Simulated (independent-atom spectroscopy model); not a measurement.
# Angle-resolved photoemission from 8.5 nm AlAs on MgO

Model calculation of the angle-resolved photoelectron peak ratio of a uniform film on a substrate, with effective attenuation lengths from TPP-2M inelastic mean free paths (nominal band gaps) corrected for elastic scattering by the single-scattering albedo, Dirac-Hartree-Slater cross sections, magic-angle geometry in the dipole approximation. Angles are from the surface normal. Film AlAs (3.43 g/cm³) on MgO (3.58 g/cm³), photon energy 5414.7 eV, peaks As 2p3/2 (film) and Mg 1s (substrate).

Attenuation lengths: 6.99 nm for the film peak in the film, 7.02 nm for the substrate peak in the film and 7.19 nm in the substrate.

The ratio is R = R∞·[1 − exp(−d/(L_f cos θ))]/exp(−d/(L_s cos θ)), with L_f and L_s the first two lengths and R∞ = 0.7303 the ratio of the bulk signals, which holds the third.

```tsv
emission angle (°)	film/substrate ratio
0	1.72
10	1.77
20	1.92
30	2.23
40	2.82
45	3.32
50	4.07
55	5.30
```
